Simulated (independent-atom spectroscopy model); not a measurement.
## X-ray reflectivity of B₄C / Ta / SiC / InSb / SrTiO₃

Model calculation of the specular X-ray reflectivity by Parratt recursion with Névot-Croce roughness and Henke factors; no beam divergence or background; θ is the grazing angle of incidence, not 2θ. Photon energy 8047.8 eV; layers from the top.

```
 layer  density (g/cm³)  thickness (nm)  roughness of its top (nm)
   B₄C             2.52            2.59                       0.86
    Ta            15.96            4.71                       0.28
   SiC             2.96            2.22                       0.27
  InSb             5.71            31.6                       0.74
SrTiO₃             5.12       substrate                       0.33
```

```
θ (°)  log₁₀ R
 0.07    -0.01
 0.09    -0.01
 0.11    -0.01
 0.13    -0.01
 0.15    -0.02
 0.17    -0.02
 0.19    -0.02
 0.21    -0.03
 0.23    -0.03
 0.25    -0.04
 0.27    -0.04
 0.29    -0.05
 0.31    -0.07
 0.33    -0.12
 0.35    -0.17
 0.37    -0.21
 0.39    -0.26
 0.41    -0.31
 0.43    -0.35
 0.45    -0.40
 0.47    -0.45
 0.49    -0.50
 0.51    -0.55
 0.53    -0.60
 0.55    -0.66
 0.57    -0.73
 0.59    -0.79
 0.61    -0.84
 0.63    -0.91
 0.65    -0.98
 0.67    -1.06
 0.69    -1.14
 0.71    -1.21
 0.73    -1.28
 0.75    -1.37
 0.77    -1.46
 0.79    -1.56
 0.81    -1.66
 0.83    -1.75
 0.85    -1.85
```

The reflectivity stays below one half from 0.41° on. Away from its ends the grid shows no minima deeper than 0.02 in log₁₀ R, and log₁₀ R is -1.8 at 0.85°.
